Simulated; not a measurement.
Relaxed CaTiO3 (cubic perovskite):

```
CELL_PARAMETERS angstrom
      7.76428     0.00000     0.00000
      3.88214     3.88214     0.00000
      3.88214     0.00000     3.88214
ATOMIC_POSITIONS crystal
  Ca 0.00000 0.00000 0.00000
  Ca 0.50000 0.00000 0.00000
  Ti 0.75000 0.50000 0.50000
  Ti 0.25000 0.50000 0.50000
  O  0.50000 0.50000 0.50000
  O  0.00000 0.50000 0.50000
  O  0.00000 0.50000 0.00000
  O  0.50000 0.50000 0.00000
  O  0.00000 0.00000 0.50000
  O  0.50000 0.00000 0.50000
```

The atoms are displaced by Q × the pattern below (from a DFPT mode at R = (0.5, 0.5, 0.5), largest move 1; Q in Å), at fixed cell. It is one choice among 3 degenerate patterns. (q is in reciprocal vectors of the primitive cell; the cell shown is doubled to hold the pattern.)

```json
[
 {"atom": "Ca1", "x": "-0.181", "y": "0.000", "z": "0.000"},
 {"atom": "Ca2", "x": "0.181", "y": "0.000", "z": "0.000"},
 {"atom": "O7", "x": "0.000", "y": "-1.000", "z": "0.000"},
 {"atom": "O8", "x": "0.000", "y": "1.000", "z": "0.000"},
 {"atom": "O9", "x": "0.000", "y": "0.000", "z": "-1.000"},
 {"atom": "O10", "x": "0.000", "y": "0.000", "z": "1.000"}
]
```

Atoms not listed stay in place.

All values below come from PBE (plane waves to 420 eV, PAW, scalar-relativistic). k mesh 9×9×9 (Γ-centred), Fermi-Dirac smearing 0.05 eV. Energies are smeared free energies. CaTiO3 is run without spin polarisation. CaTiO3 was relaxed with its symmetry unable to fall. This is a high-temperature form of CaTiO3. The zero of ΔE is the undisplaced structure.

```tsv
Q (Å)	ΔE (eV/cell)
-0.280	1.820
-0.187	0.783
-0.093	0.192
0.000	0.000
0.093	0.192
0.187	0.783
0.280	1.820
```

**Question.** Which DFPT wavenumber at R = (0.5, 0.5, 0.5) belongs to this mode?
(A) 94 cm⁻¹
(B) 423 cm⁻¹
(C) 506 cm⁻¹
(D) 858 cm⁻¹

**Answer.** B, 423 cm⁻¹. The curvature of the scan gives 423 cm⁻¹

(For displaced atoms, the force is minus the slope of the energy, and its curvature is a force constant, which sets phonon frequencies.)
